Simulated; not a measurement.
**Ba2LuMoO6, relaxation**

The input file (plane waves):

```yaml
crystal:
  lattice:
    - [0.0, 4.17641102, 4.17641102]
    - [4.17641102, 0.0, 4.17641102]
    - [4.17641102, 4.17641102, 0.0]
  atoms:
    - { symbol: Mo, position: [0.0, 0.0, 0.0], spin: 1.0 }
    - { symbol: Lu, position: [0.5, 0.5, 0.5] }
    - { symbol: Ba, position: [0.25, 0.25, 0.25] }
    - { symbol: Ba, position: [0.75, 0.75, 0.75] }
    - { symbol: O, position: [0.763384038, 0.236615962, 0.236615962] }
    - { symbol: O, position: [0.236615962, 0.763384038, 0.763384038] }
    - { symbol: O, position: [0.236615962, 0.763384038, 0.236615962] }
    - { symbol: O, position: [0.763384038, 0.236615962, 0.763384038] }
    - { symbol: O, position: [0.236615962, 0.236615962, 0.763384038] }
    - { symbol: O, position: [0.763384038, 0.763384038, 0.236615962] }
kpoints:
  mp_grid: { grid: [5, 5, 5], shift: [0, 0, 0] }
magnetization:
  spin_polarized: true
scf:
  occupations: { method: fermi_dirac }
  lower_state_search: "off"
hamiltonian:
  pseudopotentials: { kind: paw }
  xc: r2scan
basis:
  ecutwfc: 500
  fft_grid_basis: typed
relax:
  max_steps: 80
  cell: { p_target: 0.0 }
  f_tol: 0.03
output:
  forces: true
  stress: true
  eigenvalues: true
  bader: true
  populations: true
  elf: true
  write_potential: true
  volumetric_format: npy
  dos:
    e_range: [-12, 8]
    de: 0.05
    projected: { site_lists: { Ba: [Ba], Lu: [Lu], Mo: [Mo], O: [O] } }
  write_density: true
checkpoint:
  read: saved_state
```

Launch command:

```bash
dft run input.yaml --threads 2 --pin off --max-ram 4096MiB --backend cpu --events-out ev --progress --plain --runs-dir out
```

Origin of the cell: a known structure type with other elements, at an estimated volume, so it need not be a known compound.

The smearing width isn't typed, so it takes its default of 0.1 eV.

The saved state is a converged single point of the same cell, with its larger moments on Mo1 up.

Steps («new basis» is an SCF on plane waves selected anew at the same cell):

```csv
step,ΔF (meV/atom),max force component (eV/Å),P (GPa),volume (Å³),SCF iterations,step was
1,0.0,0.035,-1.45,145.69,10,accepted
2,-0.5,0.064,0.82,143.46,9,accepted
3,-0.7,0.006,-0.03,144.30,8,accepted
4,-0.7,0.005,-0.03,144.30,10,new basis
```

Before:

Space group Fm-3m (No. 225); the run's cell has a = 5.906 Å, b = 5.906 Å, c = 5.906 Å, α = 60.00°, β = 60.00°, γ = 60.00°. Shortest distances: Mo–O 1.98 Å, Lu–O 2.20 Å, O–O 2.80 Å, Ba–O 2.96 Å.

After:

Space group Fm-3m (No. 225); the run's cell has a = 5.887 Å, b = 5.887 Å, c = 5.887 Å, α = 60.00°, β = 60.00°, γ = 60.00°. Shortest distances: Mo–O 1.97 Å, Lu–O 2.19 Å, O–O 2.79 Å, Ba–O 2.95 Å.

```xyz
10
Lattice="0.0000 4.1630 4.1630 4.1630 0.0000 4.1630 4.1630 4.1630 0.0000" Properties=species:S:1:pos:R:3 pbc="T T T"
Mo    0.0000    0.0000    0.0000
Lu    4.1630    4.1630    4.1630
Ba    2.0815    2.0815    2.0815
Ba    6.2446    6.2446    6.2446
O     1.9728    4.1630    4.1630
O     6.3533    4.1630    4.1630
O     4.1630    1.9728    4.1630
O     4.1630    6.3533    4.1630
O     4.1630    4.1630    1.9728
O     4.1630    4.1630    6.3533
```

```
Free energy lowered by                                  : 0.7 meV/atom
Volume change                                           : -0.96 %
Final pressure                                          : -0.03 GPa
Relaxation steps listed                                 : 4
Site moments at the end (small spheres, which read low) : Mo1 +0.5 μB
Total moment                                            : 0.99 μB
```

Caveats: no spin-orbit coupling, though heavy elements are present; the relaxation held the start's symmetry, so the end may be a saddle point.

Time: 100 s on 2 threads of Intel(R) Xeon(R) Platinum 8375C CPU @ 2.90GHz (Ice Lake), on a shared host, peak memory 1.2 GiB, from a saved density.
